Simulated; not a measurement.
A run. Input:

Input:
```yaml
crystal:
  lattice:
    - [1.6306098829, 0.9414330548, 4.7153861215]
    - [-1.6306098829, 0.9414330548, 4.7153861215]
    - [0.0, -1.8828661097, 4.7153861215]
  atoms:
    - { symbol: Mg, position: [0.0, 0.0, 0.0] }
    - { symbol: C, position: [0.5, 0.5, 0.5] }
    - { symbol: N, position: [0.413097797, 0.413097797, 0.413097797] }
    - { symbol: N, position: [0.586902203, 0.586902203, 0.586902203] }
kpoints:
  mp_grid: { grid: [10, 10, 10] }
hamiltonian:
  xc: pbesol
  pseudopotentials: { kind: paw }
scf:
  occupations: { method: fixed }
phonons:
  method: dfpt
  response_accuracy: low
  eigenvectors: true
  rigid_motions: translations
  dielectric: true
```

Output (shortened):

```
Pseudopotential: Mg, paw, valence charge 10
Pseudopotential: C, paw, valence charge 4
Pseudopotential: N, paw, valence charge 5
Functional definition: PBEsol
Crystal: 4 atoms, lattice volume = 43.432 Å³
Basis set: ecut = 420 eV, 861 PW (Γ), exchange–correlation on 72×72×72 points (8 copies of the dense FFT grid, shifted against one another)
Bands: 16, of which v1, the nominal top of the filled ones, is band 12 counted from 1 (11 counted from 0)
Symmetry: 12 space group operations
k-points: 282 of 1000 (irreducible under 2 space group operations, time reversal used)
SCF iter   1: F=—  HF=-2918.319920 eV  |F-HF|=—  |Δ(HF+E_count)|=         —  Δρ=7.58e-3  dr2=2.76e-2  ethr=1.77e-3  ⟨swp⟩=4.4  Hψ=20533  notcnv=0  defer=508
preconditioner: auto → none
SCF iter   2: F=—  HF=-2918.311975 eV  |F-HF|=—  |Δ(HF+E_count)|=   7.95e-3  Δρ=1.60e-3  dr2=9.47e-4  ethr=1.15e-4  ⟨swp⟩=2.0  Hψ=8625  notcnv=0  defer=552
SCF iter   3: F=—  HF=-2918.311950 eV  |F-HF|=—  |Δ(HF+E_count)|=   2.51e-5  Δρ=8.31e-4  dr2=2.01e-4  ethr=3.95e-6  ⟨swp⟩=2.0  Hψ=8165  notcnv=0  defer=558
SCF iter   4: F=—  HF=-2918.312040 eV  |F-HF|=—  |Δ(HF+E_count)|=   8.98e-5  Δρ=4.78e-4  dr2=1.11e-4  ethr=8.36e-7  ⟨swp⟩=2.0  Hψ=7326  notcnv=0  defer=536
SCF iter   5: F=—  HF=-2918.312039 eV  |F-HF|=—  |Δ(HF+E_count)|=   8.87e-7  Δρ=1.17e-4  dr2=3.21e-6  ethr=4.61e-7  ⟨swp⟩=2.3  Hψ=6559  notcnv=0  defer=24
SCF iter   6: F=—  HF=-2918.312045 eV  |F-HF|=—  |Δ(HF+E_count)|=   5.65e-6  Δρ=1.31e-5  dr2=2.77e-8  ethr=1.34e-8  ⟨swp⟩=2.2  Hψ=6639  notcnv=0
SCF iter   7: F=—  HF=-2918.312045 eV  |F-HF|=—  |Δ(HF+E_count)|=   1.26e-7  Δρ=2.36e-6  dr2=8.05e-10  ethr=1.15e-10  ⟨swp⟩=2.2  Hψ=6970  notcnv=0
SCF iter   8: F=-2918.312045 eV  HF=-2918.312045 eV  |F-HF|=1.46e-11  |Δ(HF+E_count)|=   1.76e-9  Δρ=3.83e-7  dr2=2.43e-11  ethr=1.00e-12  ⟨swp⟩=8.0  Hψ=27324  notcnv=0
SCF 1 converged in 8 iterations: F = -2918.312045 eV  dr2 = 2.43e-11
NSCF: frozen V_eff on 5 k-points
DFPT response loops at Γ: preconditioner auto → none (the input reference at scf.mixing.eps_inf says where Resta's filter doesn't serve); β = 0.50 …
SCF converged after 8 iterations
Free energy (F): -2918.312045 eV
Harris-Foulkes:  -2918.312045 eV  (|F-HF|=1.46e-11)
Internal energy: -2918.312045 eV  (E = F + TS)
E sigma→0 (E₀):  -2918.312045 eV
Fermi energy:    5.565983 eV
--- Per-component energies (eV) ---
  E_band       = -371.108513
  E_kinetic    = 428.121671
  E_local      = -2207.655799  (includes V_loc(G=0)·N_el)
  E_nonlocal   = 216.631003
  E_hartree    = 755.584534
  E_xc         = -194.244389
  E_vxc        = -246.828417  (∫ρ·V_xc dr)
  E_paw        = -622.246484  (= ΣΔE_a)
  E_vpaw       = -72.546118  (= ΣTr[D̂ρ^β])
  E_aug_tail   = 0.000197  (compensation charges beyond the density's cutoff)
  E_ewald      = -1294.638939
  E_core_change = 0.136160  (= ΣΔE_core)
  E_smearing   =  0.000000  (= −TS)
  E_closure    =  0.000000  (closes the sum)
  Σ components = -2918.312045   (vs F -2918.312045, Δ=0.00e0)
  [band-id]    e_kinetic+e_local+e_nonlocal+2·e_hartree+e_vxc+e_vpaw+e_augmentation_tail = -371.108394   (vs E_band -371.108513, Δ=1.20e-4)
--- Band table (eV; the first three rows and the last of 282) ---
  k-point 0: bands = ["-67.8435", "-34.8058", "-34.7743", "-34.7743", "-12.7760", "-10.4445", "-2.6070", "1.8166", "1.8853", "1.8853", "5.0425", "5.0425", "9.6783", "12.7323", "12.7323", "13.4175"]
  k-point 1: bands = ["-67.8434", "-34.8054", "-34.7766", "-34.7749", "-12.7241", "-10.4266", "-2.5095", "1.5789", "1.7867", "1.8359", "4.8076", "4.9770", "10.0860", "12.3020", "12.7155", "13.7843"]
  k-point 2: bands = ["-67.8430", "-34.8044", "-34.7827", "-34.7763", "-12.5844", "-10.3792", "-2.2376", "0.8636", "1.6878", "1.7101", "4.2842", "4.8116", "11.0079", "11.3969", "12.6719", "14.5949"]
  k-point 281: bands = ["-67.8435", "-34.8059", "-34.7743", "-34.7743", "-12.5650", "-10.8417", "-1.4565", "0.5124", "1.7009", "1.7009", "5.5660", "5.5660", "10.0596", "11.9691", "11.9691", "13.8360"]
--- Phonons (Γ-DFPT): 6 representative perturbations + reference, on 282 of 1000 k-points (Σ response iterations 18) ---
  ASR residual: 4.344e-4 → 0.000e0 eV/Å²; symmetrization residual: 2.272e-5 eV/Å²
  ASR residual per site (eV/Å²): 4.34e-4 2.73e-4 7.18e-5 7.18e-5
  Γ frequencies (cm⁻¹): 0.00 0.00 0.00 254.60 254.60 299.45 299.45 343.11 650.67 650.67 1329.20 2116.00
  ε∞ (high-frequency dielectric tensor):
        2.710726     0.000000     0.000000
        0.000000     2.710726     0.000000
        0.000000     0.000000     4.838215
  ε⁰ (static dielectric tensor: ions relaxed, cell fixed):
        6.269149     0.000000     0.000000
        0.000000     6.269149     0.000000
        0.000000     0.000000    12.862923
  ε⁰ − ε∞ (ionic part):
        3.558423     0.000000     0.000000
        0.000000     3.558423     0.000000
        0.000000     0.000000     8.024709
  softest optical mode at Γ: 254.60 cm⁻¹; the repairs (sum rule, projections) moved no ω² at Γ by more than (3.52 cm⁻¹)²
  Born effective charges Z* (e; rows j = field, columns β = displacement):
    site 0:
         2.08964    0.00000    0.00000
         0.00000    2.08964    0.00000
         0.00000    0.00000    3.02742
    site 1:
         0.07218    0.00000    0.00000
         0.00000    0.07218    0.00000
         0.00000    0.00000    3.78157
    site 2:
        -1.08091    0.00000    0.00000
         0.00000   -1.08091    0.00000
         0.00000    0.00000   -3.40449
    site 3:
        -1.08091    0.00000    0.00000
         0.00000   -1.08091    0.00000
         0.00000    0.00000   -3.40449
  Z* charge neutrality: 3.164e-5 e pre-enforcement
  k-mesh period / interband length: 32.6 Å / 1.03 Å = 31.51 at k = (0.0000, 0.0000, 0.0000), direct gap 4.636 eV — 14 or more, which is no proof of convergence
  optical modes at Γ without the LO–TO term, one row a degenerate level:
      ω (cm⁻¹)  modes    IR ((D/Å)²/amu)
        254.60      2             0.0000
        299.45      2            12.1861
        343.11      1            17.7488
        650.67      2             3.8212
       1329.20      1             0.0000
       2116.00      1            56.6005
  optical modes at Γ + LO–TO along q̂ = [1.0000, 0.0000, 0.0000]:
      ω (cm⁻¹)  modes    IR ((D/Å)²/amu)
        254.60      2             0.0000
        299.45      1             6.0930
        343.11      1            17.7488
        431.28      1             4.4130
        650.67      1             1.9106
        687.05      1             3.5907
       1329.20      1             0.0000
       2116.00      1            56.6005
  optical modes at Γ + LO–TO along q̂ = [0.0000, 1.0000, 0.0000]:
      ω (cm⁻¹)  modes    IR ((D/Å)²/amu)
        254.60      2             0.0000
        299.45      1             6.0930
        343.11      1            17.7488
        431.28      1             4.4130
        650.67      1             1.9106
        687.05      1             3.5907
       1329.20      1             0.0000
       2116.00      1            56.6005
  optical modes at Γ + LO–TO along q̂ = [0.0000, 0.0000, 1.0000]:
      ω (cm⁻¹)  modes    IR ((D/Å)²/amu)
        254.60      2             0.0000
        299.45      2            12.1861
        525.55      1            13.6734
        650.67      2             3.8212
       1329.20      1             0.0000
       2252.47      1            60.6758
```

Cost: around 4 core-minutes (rough) on shared cores.

Space group R-3m. The workflow started from a Materials Project entry (that database holds measured and hypothetical structures alike); the Crystallography Open Database copy checked does not list it. Whether it is the stable phase at ambient conditions was not checked. Symmetry was held in the PBEsol relaxation; of distortions, only those at the zone centre were tested.

Potentials: the later of the program's two PAW sets.

The program is a plane-wave DFT code.
